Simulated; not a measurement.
**Kick test of a cell of GeBr2**

The cell was found from a structure generator's guess, not taken from experiment.

Computed with DFT PBE+D3(BJ), scalar-relativistic, plane waves, PAW. Cutoff 420 eV; k points 12×12×2 on the computed 6-atom cell (Γ-centred); Gaussian smearing, width 0.02 eV; no spin polarisation.

The cell below (6 atoms, space group P-3m1 (No. 164)) is relaxed within its symmetry.

```cif
data_structure
_symmetry_space_group_name_H-M 'P 1'
_symmetry_Int_Tables_number 1
_cell_length_a 3.9937
_cell_length_b 3.9937
_cell_length_c 13.4354
_cell_angle_alpha 90.000
_cell_angle_beta 90.000
_cell_angle_gamma 120.000
_cell_volume 185.59
loop_
_atom_site_label
_atom_site_type_symbol
_atom_site_fract_x
_atom_site_fract_y
_atom_site_fract_z
_atom_site_occupancy
Ge1 Ge 0.66667 0.33333 0.73902 1
Ge2 Ge 0.33333 0.66667 0.26098 1
Br1 Br 0.33333 0.66667 0.61828 1
Br2 Br 0.00000 0.00000 0.85989 1
Br3 Br 0.66667 0.33333 0.38172 1
Br4 Br 0.00000 0.00000 0.14011 1
```

For the test a repeat of it with 12 atoms (edges 3.99, 6.92, 13.44 Å) was strained at random (σ = 1.5 % a component), the atoms were moved at random (σ = 0.10 Å), and all was relaxed again on a coarse 4×2×1 mesh (in the run’s order of axes) with 0.10 eV smearing, with no symmetry imposed.

Task: Does it come back?

Result: It doesn't return. The energy falls by 7 meV/atom on that mesh, the volume changes by -3.8 %, and the end has space group C2/m (No. 12) at a loose tolerance. Relaxed again on an 8×8×2 mesh with 0.02 eV smearing, the new structure lies 8 meV/atom below the first (mesh in the axes of the run's cell; the cell below is made exact in the group named). Space group R-3m (No. 166), trigonal, a = 4.000 Å, c = 19.223 Å. Around Ge lie 6 Br at 2.82 Å; Br is surrounded by 3 Ge at 2.82 Å.

```cif
data_structure
_symmetry_space_group_name_H-M 'R-3m:H'
_symmetry_Int_Tables_number 166
_cell_length_a 4.0001
_cell_length_b 4.0001
_cell_length_c 19.2230
_cell_angle_alpha 90.000
_cell_angle_beta 90.000
_cell_angle_gamma 120.000
_cell_volume 266.37
loop_
_atom_site_label
_atom_site_type_symbol
_atom_site_symmetry_multiplicity
_atom_site_Wyckoff_symbol
_atom_site_fract_x
_atom_site_fract_y
_atom_site_fract_z
_atom_site_occupancy
Ge1 Ge 3 a 0.00000 0.00000 0.00000 1
Br1 Br 6 c 0.33333 0.66667 0.91576 1
```

Wall times, where recorded: PBE+D3(BJ) single point (12 atoms), 1.7 s; PBE+D3(BJ) cell relaxation (3 runs, 6 to 12 atoms), 5.4 to 42 s each. They ran on 4 threads of Arm Neoverse V2. Launch command: `dft run input.yaml --threads 4 --pin off --max-ram 8192MiB --backend cpu --events-out ev --progress --plain --runs-dir out`. This isn't a like-for-like benchmark. The hosts were shared, and the program was a development build.
